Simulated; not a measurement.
SiGe (R-3m), relaxed with PBE (plane waves, PAW): a = b = 3.9625 Å, c = 19.3840 Å, α = β = 90.00°, γ = 120.00°.

* **gap (eV)**: 0.38
* **ΔH_f (eV/atom)**: 0.02
* **B₀ by P(V) fit (GPa)**: 73.6
* **electron conductivity mass (mₑ)**: 0.17

Q: The same phase is relaxed and computed with PBEsol in the same code. What are the cell and these values now?

A: a = 3.9209 Å, b = 3.9209 Å, c = 19.1753 Å, α = 90.00°, β = 90.00°, γ = 120.00°.

gap (eV): 0.33
ΔH_f (eV/atom): 0.01
B₀ by P(V) fit (GPa): 80.8
electron conductivity mass (mₑ): 0.19

Typed or built starts, not in the databases checked: SiGe, R-3m (Si on 6c, Ge on 6c). All cells were relaxed under the symmetry of their starts (and spin orders); stability against distortions was not tested throughout. Spin–orbit coupling is left out wherever it is not named.

Potentials: the earlier of the program's two PAW sets. The files were generated under PBE; for other functionals the program regenerates the frozen cores, and for LDA and PBEsol the local potential too.

The program is a plane-wave DFT code.

Formation energies count from the lowest solids of the elements computed at the same level, not from gases.
